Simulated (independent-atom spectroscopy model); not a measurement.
# SnO₂: electron backscattering and penetration

Material: SnO₂, density 6.95 g/cm³ (nominal value). Monte Carlo simulation with 6000 electron tracks, free-atom Dirac elastic cross sections and the Joy-Luo stopping power; no straggling, secondaries or channelling.

Input settings:

```yaml
task: "sem"
elements: ["Sn", "O"]
counts: [1, 2]
density: 6.95   # g/cm^3
beam_energy: [3, 5, 50]   # keV
tilt: 0   # deg
```

Beam tilt 0° from the normal.

| beam (keV) | backscatter coefficient | mean exit energy / beam energy | depth holding 99 % of tracks (nm) | median deposition depth (nm) | radius holding 90 % of exits (nm) |
| --- | --- | --- | --- | --- | --- |
| 3 | 0.32 | 0.72 | 69 | 22 | 32 |
| 5 | 0.32 | 0.69 | 150 | 46 | 75 |
| 50 | 0.36 | 0.71 | 6000 | 1800 | 3400 |

Run: 1.8 s of CPU time on 1 thread of Intel(R) Xeon(R) Processor @ 2.60GHz (shared host), peak memory 0.87 GiB.
